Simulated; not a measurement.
A trial cell of AlIr was relaxed with PBEsol (plane waves to 420 eV, PAW, scalar-relativistic).

Before: P4/nmm, origin choice 1 (No. 129), tP4; a = b = 3.4931 Å, c = 4.4016 Å, α = β = γ = 90.00°.

After relaxation:

Simulated powder pattern, Co Kα, λ = 1.79026 Å (kinematic, ideal powder, no thermal factors, no anomalous dispersion; the 24 strongest lines at most, above 1 %, up to 2θ = 90°):

```csv
2θ (°),I/Imax (%)
34.85,75
50.11,100
62.48,21
73.58,17
84.07,29
```

Identify the relaxed structure from its pattern: crystal system, space group and cell.

Cubic, Pm-3m (No. 221), cP2, CsCl type; a = b = c = 2.989 Å, α = β = γ = 90.00°. Sites: Al 1b (0.500, 0.500, 0.500); Ir 1a (0.000, 0.000, 0.000).

Index the strongest lines.

34.85° (100), 50.11° (110), 62.48° (111), 73.58° (200), 84.07° (210).

No spin polarisation in the result.

The run could not lose the symmetry of its start.

The first start was generated by placing the elements on the sites of a structure type. Materials Project lists a structure of AlIr in the same space group, Pm-3m (No. 221); the sites were not compared with it, nor with measured phases.
